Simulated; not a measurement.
A starting guess for AlN:

```yaml
crystal:
  lattice:
    - [2.89933, 0.00000, 0.00000]
    - [0.00000, 2.89933, 0.00000]
    - [0.00000, 0.00000, 5.10516]
  atoms:
    - { symbol: Al, position: [0.00000, 0.50000, 0.00000] }
    - { symbol: Al, position: [0.50000, 0.00000, 0.50000] }
    - { symbol: N, position: [0.00000, 0.00000, 0.25000] }
    - { symbol: N, position: [0.00000, 0.00000, 0.75000] }
```

What pressure does DFT-PBE with PAW potentials find here?

7.4 GPa.

Cell and atoms are relaxed under the start's symmetry. What changes?

The volume grows by 4.1 % and the energy changes by -10 meV/atom; space group P4_2/mmc. Structure at the end of this first relaxation, on a coarse k-mesh:
```yaml
crystal:
  lattice:
    - [2.93813, 0.00000, 0.00000]
    - [0.00000, 2.93813, 0.00000]
    - [0.00000, 0.00000, 5.17700]
  atoms:
    - { symbol: Al, position: [0.00000, 0.50000, 0.00000] }
    - { symbol: Al, position: [0.50000, 0.00000, 0.50000] }
    - { symbol: N, position: [0.00000, 0.00000, 0.25000] }
    - { symbol: N, position: [0.00000, 0.00000, 0.75000] }
```

A made-up cell: these elements were put on the sites of a structure type; neither database checked (COD, Materials Project) lists it. It is not the phase usual at ambient conditions (wurtzite, space group No. 186). Symmetry was held in the PBE relaxation; its stability against distortions is not shown here.

Potentials: the later of the program's two PAW sets.
